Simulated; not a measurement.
**CmSb, relaxed from a wurtzite start to space group P6_3/mmc (read at 0.02 Å): a workflow**

The computed numbers are results of PBE+U (U_eff = 4 eV on Cm 5f), scalar-relativistic (collinear spin) in a plane-wave PAW code at 420 eV, 8×8×6 k-mesh, Gaussian smearing of 0.05 eV. The datasets are the program's generated set soft_2.

This is a trial structure: such lanthanide and actinide compounds mostly take the rock-salt structure.

Starting cell:

```
Cm Sb
1.0
     5.01275    0.00000    0.00000
    -2.50637    4.34117    0.00000
     0.00000    0.00000    8.20972
Cm Sb
2 2
Direct
  0.66667 0.33333 0.00000
  0.33333 0.66667 0.50000
  0.66667 0.33333 0.62520
  0.33333 0.66667 0.12520
```

Moments typed, the run going on from the state of an earlier one (μB, in the order of the atoms): 7.0, 7.0, 0.0, 0.0.

The runs in order:

| run | level | k-mesh | kind | V (Å³/atom) | P (GPa) | E − E(final) (meV/atom) | gap on the mesh (eV) | largest moment (μB) |
| --- | --- | --- | --- | --- | --- | --- | --- | --- |
| 1 | PBE+U | 4×4×4 | fixed cell | 44.66 | -0.1 | – | 1.39 | 6.91 |
| 2 | PBE+U | 4×4×4 | shape and atoms relaxed, volume fixed | 44.66 | -3.9 | – | metal | 6.97 |
| 3 | PBE+U | 4×4×4 | shape and atoms relaxed, volume fixed | 43.50 | -3.2 | – | metal | 6.96 |
| 4 | PBE+U | 4×4×4 | shape and atoms relaxed, volume fixed | 41.32 | -1.5 | – | metal | 6.94 |
| 5 | PBE+U | 4×4×4 | shape and atoms relaxed, volume fixed | 39.77 | -0.1 | – | metal | 6.92 |
| 6 | PBE+U | 8×8×6 | shape and atoms relaxed, volume fixed | 39.77 | -0.1 | 0.0 | metal | 6.92 |

At this volume the pressure is -0.11 GPa; it isn't quite the equilibrium of this level of theory.

The final structure (symmetry read at 0.01 Å). It takes space group P6_3/mmc (No. 194, hexagonal). The conventional cell has a = 5.405 Å, b = 5.405 Å, c = 6.288 Å, α = 90.00°, β = 90.00°, γ = 120.00°. Cm (site symmetry -6m2) is surrounded by 5 Sb at 3.12 to 3.14 Å. Sb (site symmetry -6m2) has 5 Cm at 3.12 to 3.14 Å as nearest neighbours. (Neighbours are counted to 15 % beyond the shortest distance.)

- Of 6 converged starts of the open shells, 6 reached the lowest state found.
- Among 6 magnetic starts the lowest energy, to 0.5 meV/atom, came from: antiferromagnetic, doubled cell, propagation vector (0, 1/2, 0). The next state (ferromagnetic) lies 1.8 meV/atom higher.
- At the final geometry the gap, band path included, is zero (metallic) and the site spin moments are Cm 6.92; Sb -0.11 μB.
- The equation of state gives B0 = 42 GPa and B0′ = 4.1.
- The runs in the table took roughly 6 core-minutes.

**Reading the result.**

Formal charges Cm³⁺, Sb³⁻ leave Cm³⁺ with an open 5f⁷ shell. The run still finds no gap: within 0.1 eV of the Fermi level the projected states are 56 % Cm 6d, 41 % Sb 5p.

Hund's first rule gives Cm³⁺ with 7 f electrons 7 unpaired spins, a spin moment of 7 μB; the run has 6.92 μB on Cm (atomic spheres) and 7.06 f electrons on orthogonalised orbitals. The moment is close to the ion's, so in this run the shell is localised and nearly fully polarised.

Bader charges against formal ones: Cm +1.42 (+3), Sb −1.42 (−3). The cations give up 47 % of the formal charge; Bader charges stay under formal ones because the anions' density reaches into the cations' basins, the more so the higher the formal charge and the softer the anion.

For elements this heavy, spin–orbit coupling would shift levels and gaps; it isn't included here. The run wasn't fully tested for a lower electronic state. Site moments are of spin, integrated over atomic spheres.
